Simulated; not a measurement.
Ti$_{2}$B in space group R-3m (No. 166; Ti on 6c, B on 3a), PBE+D3(BJ) (plane waves, PAW), all energies at zero smearing, with the estimated change up to a 700 eV cutoff added, with one set of potentials and settings (totals compare only within such a set). Cell of 3 atoms (2 Ti, 1 B): -5157.499 eV.

```json
[
 {"element": "Ti", "reference phase": "P6/mmm, 3 atoms in the cell", "E (eV/atom)": "-2500.3034"},
 {"element": "B", "reference phase": "R-3m, 12 atoms in the cell", "E (eV/atom)": "-156.1246"}
]
```

Formation energy per atom, worked out: (-5157.499 − 2×(-2500.3034) − 1×(-156.1246))/3 = -0.256 eV/atom (-25 kJ per mol of atoms), at 0 K, without zero-point energy or fitted corrections.

The start of the workflow was typed in or built on a structure type; neither database checked (COD, Materials Project) lists it. Its standing as an ambient phase is unchecked. The cell was relaxed with PBE+D3(BJ) under the symmetry of its start; its stability against distortions is not shown here. No spin polarisation was allowed. The volume moved by -28 % from the start of the relaxation. The references are the lowest solids computed at this level, not always the standard phases.

Potentials: the earlier of the program's two PAW sets.
